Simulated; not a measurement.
Bi2Se3 with indium replacing Bi: gradients before and after relaxing the atoms

Start: a supercell of Bi2Se3 (space group R-3m) built from a COD entry, with all atoms left at the host's positions.

Space group Cm (No. 8); a = 14.3518, b = 8.2860, c = 9.8405 Å, β = 104.07°.

```
site  Wyckoff  site symmetry       x       y       z
  In       2a              m  0.2004  0.0000  0.2024
 Bi2       4b              1  0.4504  0.2500  0.2024
 Bi4       2a              m  0.7004  0.0000  0.2024
 Bi5       2a              m  0.2996  0.0000  0.7976
 Bi6       4b              1  0.5496  0.2500  0.7976
 Bi8       2a              m  0.7996  0.0000  0.7976
 Se9       2a              m  0.0000  0.0000  0.0000
Se10       4b              1  0.2500  0.2500  0.0000
Se12       2a              m  0.5000  0.0000  0.0000
Se13       2a              m  0.1058  0.0000  0.6351
Se14       4b              1  0.3558  0.2500  0.6351
Se16       2a              m  0.6058  0.0000  0.6351
Se17       2a              m  0.3942  0.0000  0.3649
Se18       4b              1  0.6442  0.2500  0.3649
Se20       2a              m  0.8942  0.0000  0.3649
```

One atom of each set is listed; the run and its k-mesh use a cell of 20 atoms with edges of 9.84, 19.68, 19.68 Å.

Level of theory: DFT, PBE, plane waves and PAW, scalar-relativistic, 420 eV cutoff, Γ-centred 5×3×3 k-points, Fermi–Dirac smearing 0.01 eV.

The largest force at the start is 0.51 eV/Å. Relaxing the ions at fixed cell moves them by 0.123 Å at most (atom 19, Se) and 0.070 Å rms.

```json
{"site": "In", "moved (Å)": "0.043", "first shell before": "6 Se at 2.85–3.07 Å", "first shell after": "6 Se at 2.75–2.94 Å", "V_zz before (10²¹ V/m²)": "3.31", "η before": "0.04"}
{"site": "Bi4", "moved (Å)": "0.004", "first shell before": "6 Se at 2.85–3.07 Å", "first shell after": "6 Se at 2.85–3.08 Å", "V_zz before (10²¹ V/m²)": "1.60", "η before": "0.52"}
{"site": "Bi5", "moved (Å)": "0.037", "first shell before": "6 Se at 2.85–3.07 Å", "first shell after": "6 Se at 2.86–3.06 Å", "V_zz before (10²¹ V/m²)": "0.92", "η before": "0.67"}
{"site": "Bi6", "moved (Å)": "0.024", "first shell before": "6 Se at 2.85–3.07 Å", "first shell after": "6 Se at 2.86–3.07 Å", "V_zz before (10²¹ V/m²)": "1.82", "η before": "0.60"}
{"site": "Bi8", "moved (Å)": "0.028", "first shell before": "6 Se at 2.85–3.07 Å", "first shell after": "6 Se at 2.83–3.18 Å", "V_zz before (10²¹ V/m²)": "1.52", "η before": "0.36"}
{"site": "Se13", "moved (Å)": "0.018", "first shell before": "3 Bi at 2.85 Å", "first shell after": "3 Bi at 2.86 Å", "V_zz before (10²¹ V/m²)": "-1.99", "η before": "0.18"}
{"site": "Se14", "moved (Å)": "0.036", "first shell before": "3 Bi at 2.85 Å", "first shell after": "3 Bi at 2.83–2.88 Å", "V_zz before (10²¹ V/m²)": "-2.03", "η before": "0.21"}
{"site": "Se16", "moved (Å)": "0.036", "first shell before": "3 Bi at 2.85 Å", "first shell after": "3 Bi at 2.84–2.88 Å", "V_zz before (10²¹ V/m²)": "-1.90", "η before": "0.54"}
{"site": "Se17", "moved (Å)": "0.120", "first shell before": "1 In at 2.85 Å, 2 Bi at 2.85 Å", "first shell after": "1 In at 2.76 Å, 2 Bi at 2.85 Å", "V_zz before (10²¹ V/m²)": "-1.42", "η before": "0.26"}
{"site": "Se18", "moved (Å)": "0.123", "first shell before": "2 Bi at 2.85 Å, 1 In at 2.85 Å", "first shell after": "1 In at 2.75 Å, 2 Bi at 2.85 Å", "V_zz before (10²¹ V/m²)": "-1.80", "η before": "0.17"}
```

**Question.** What are V_zz and η after the relaxation?

**Answer.** 

| site | V_zz after | η after | change of V_zz |
| --- | --- | --- | --- |
| In | 2.82 | 0.10 | -0.49 |
| Bi4 | 1.76 | 0.12 | +0.16 |
| Bi5 | -2.15 | 0.97 | – |
| Bi6 | 2.95 | 0.96 | +1.13 |
| Bi8 | -3.15 | 0.63 | – |
| Se13 | -0.46 | 0.67 | +1.53 |
| Se14 | 3.45 | 0.53 | – |
| Se16 | 3.25 | 0.42 | – |
| Se17 | -5.71 | 0.40 | -4.29 |
| Se18 | -5.95 | 0.21 | -4.15 |

The largest change of V_zz along a kept axis is on Se17, from -1.42 to -5.71. Where |V_zz| stays above 0.1 and the axes keep their order, η moves most on Se13, from 0.18 to 0.67. On Se18 V_xx and V_yy change places (or their axes turn by over 50°), so the two values of η hide a larger change. On Se14, Se16, Bi8, Bi5 the largest principal value lies along another axis in the second run, so the two V_zz can't be compared directly. The table leaves out 5 of the 15 sites, with |V_zz| up to 7.64; their tensors move by 1.69 at most along any direction. The statements above cover all sites. The host's own positions weren't relaxed first, so part of the change far from the defect can be the host's relaxation.

The defect repeats with the cell of 20 atoms, so it feels its images: sites between two images don't show the values beside a lone defect, and zeros or small values of η there can come from the images' arrangement. Bi and Se carry a gradient in the pure host already, so the values there aren't the defect's effect alone. Spin–orbit coupling is left out, which by the program's warning shifts gradients at and beside heavy atoms such as Bi by some per cent, and by up to a factor of two.
Before: With a gap of 0.6 eV on this mesh, small gradients can still move by 0.1 × 10²¹ V/m² or more as the k-mesh gets denser. The neighbours have not yet relaxed around the defect (largest force 0.51 eV/Å), so a real crystal will differ.
After: The relaxation keeps the site symmetry m of the start, so the impurity can move only within its mirror plane; a start off the site could end lower. With a gap of 0.5 eV on this mesh, small gradients can still move by 0.1 × 10²¹ V/m² or more as the k-mesh gets denser.

Timing: of two timed runs behind this (inputs of 20 atoms), the shorter took 31 s of wall time and the longer 2 min, on 4 threads of AMD EPYC 9R45 (Zen 5). Launch command: `dft run input.yaml --threads 4 --pin off --max-ram 8192MiB --backend cpu --events-out ev --progress --plain --runs-dir out`. The machines were shared, and the program was a development build.
